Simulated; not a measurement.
Phonons of a relaxed structure of HfN by density-functional perturbation theory (low response-accuracy setting, no LO–TO term) at Γ and zone-boundary points with q components 0 or ½ of the primitive reciprocal vectors. The numbers are results of PBE (plane waves to 420 eV, PAW, scalar-relativistic), not measurements. Γ-centred k-mesh 18×18×18, Fermi–Dirac smearing 0.05 eV. The values are rounded to 5 cm⁻¹; in metals such as this one they can shift with mesh and smearing.

```xyz
2
Lattice="0.0000 2.2740 2.2740 2.2740 0.0000 2.2740 2.2740 2.2740 0.0000" Properties=species:S:1:pos:R:3 pbc="T T T"
N      2.2740     2.2740     2.2740
Hf     0.0000     0.0000     0.0000
```

Space group Fm-3m (No. 225), rock salt type.

```tsv
q	wavenumbers (cm⁻¹; i marks imaginary)
Γ	0 (×3), 480 (×3)
L (½, 0, 0)	115 (×2), 145, 490, 505 (×2)
X (½, ½, 0)	140 (×2), 160, 460, 490 (×2)
```

No instability shows at these points (nothing beyond 15i cm⁻¹, the threshold used here). Other wavevectors were not sampled, so this does not prove stability.

No spin polarisation in the result. The relaxed primitive cell holds an odd number of electrons, but HfN is a non-magnetic metal: a partly filled band needs no magnetic moment.
